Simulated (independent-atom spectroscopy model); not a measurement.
Simulated without chemical shifts from Dirac-Slater cross sections, dipole angular factors and TPP-2M paths; analyser transmission is flat. The TPP-2M gap parameter is set to 0, which shortens the paths if the solid is an insulator. Listed are full shells bound by more than 14 eV, with kinetic energy above 150 eV and area above 1 % of the strongest (a doublet is listed only if both partners pass the cuts on binding and kinetic energy, and then whole if its stronger partner passes 1 %); Auger lines and the 2s levels of N, O and F are left out, and shallow levels are bands in real solids. Conditions: photon energy 1486.7 eV, 54.7° between source and analyser; density 6.077 g/cm³.

Q: Which composition gives this spectrum?

```
binding energy (eV)  relative intensity
               22.6                 3.8
               28.7                 1.9
               45.6                 1.9
              150.5                71.1
              162.5                14.3
              163.6                 7.3
              230.9                18.0
              284.1                24.4
              322.4                11.0
              396.0                 8.8
             1241.1               100.0
             1276.9                63.5
```

In this model the signal per atom, relative to the largest, is 1.00 for the peak at 1241.1, 0.0902 for the peak at 230.9.

A. Tb₅S₇
B. Tb₂S₃
C. TbS₂
D. TbS

A: C. Assignments: 22.6 Tb 5p3/2, 28.7 Tb 5p1/2, 45.6 Tb 5s, 150.5 Tb 4d, 162.5 S 2p3/2, 163.6 S 2p1/2, 230.9 S 2s, 284.1 Tb 4p3/2, 322.4 Tb 4p1/2, 396.0 Tb 4s, 1241.1 Tb 3d5/2, 1276.9 Tb 3d3/2. Intensity over signal per atom gives Tb 100.0/1.00 ≈ 100, S 18.0/0.0902 ≈ 200, in the ratio 1 : 2.
